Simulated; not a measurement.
Si₂Mo (MoSi2 or CaC2 type), relaxed and computed with several functionals (plane waves, PAW).

```tsv
functional	a (Å)	c (Å)	V (Å³/atom)	ΔH_f (eV/atom)	B₀ by P(V) fit (GPa)
r²SCAN	3.202	7.820	13.36	-0.47	217
LDA	___	___	___	___	___
PBE	3.217	7.873	13.58	-0.49	204
```

### Question
What belongs in the gaps?

### Answer

- LDA, a (Å): 3.174
- LDA, c (Å): 7.778
- LDA, V (Å³/atom): 13.06
- LDA, ΔH_f (eV/atom): -0.59
- LDA, B₀ by P(V) fit (GPa): 225

All cells were relaxed under the symmetry of their starts (and spin orders); stability against distortions was not tested throughout. Named crystals with no word on spin ran without spin polarisation. Scalar-relativistic: spin–orbit coupling is off unless named, which matters more the heavier the elements.

Potentials: the earlier of the program's two PAW sets. The files were generated under PBE; for other functionals the program regenerates the frozen cores, and for LDA and PBEsol the local potential too.

The program is a plane-wave DFT code.

Formation energies count from the lowest solids of the elements computed at the same level, not from gases.
